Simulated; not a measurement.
CrN in space group R-3m (No. 166; Cr on 3a, N on 3b) at seven volumes, the unnamed program at the r²SCAN level (PAW), shape and atoms relaxed at each. One row is withheld.

| V (Å³/atom) | P (GPa) |
|---|---|
| 8.114 | 30.75 |
| 8.382 | 18.90 |
| 8.649 | ? |
| 8.917 | -0.01 |
| 9.184 | -7.51 |
| 9.452 | -13.94 |
| 9.719 | -19.45 |

Task: Fit the shown pressures and predict the withheld one.

Result: P = (3/2)B₀(x^(7/2) − x^(5/2))[1 + (3/4)(B′ − 4)(x − 1)] with x = (V₀/V)^(2/3). Least squares on the six rows gives V₀ = 8.917 Å³/atom, B₀ = 269 GPa, B′ = 4.07. At V = 8.649, x = 1.0206 and P = 8.73 GPa. The run itself gave 8.72 GPa.

The cell is the rock-salt structure, compressed along a cube body diagonal to rhombohedral symmetry. The Crystallography Open Database files CrN under space group No. 225, that of undistorted rock salt. Whether it is the stable phase at ambient conditions was not checked. Symmetry was held in the r²SCAN relaxation, as lowered by the spin order; its stability against distortions is not shown here. Spin order of the final state: antiferromagnetic (ferromagnetic Cr planes alternating in sign along that diagonal), chosen from 3 collinear starts compared on coarse meshes (ties went to the first, and starts can fall back to one state), not a proven ground state. Other orbital occupations within this spin state were not tried. No Hubbard U is applied.

Potentials: the later of the program's two PAW sets.
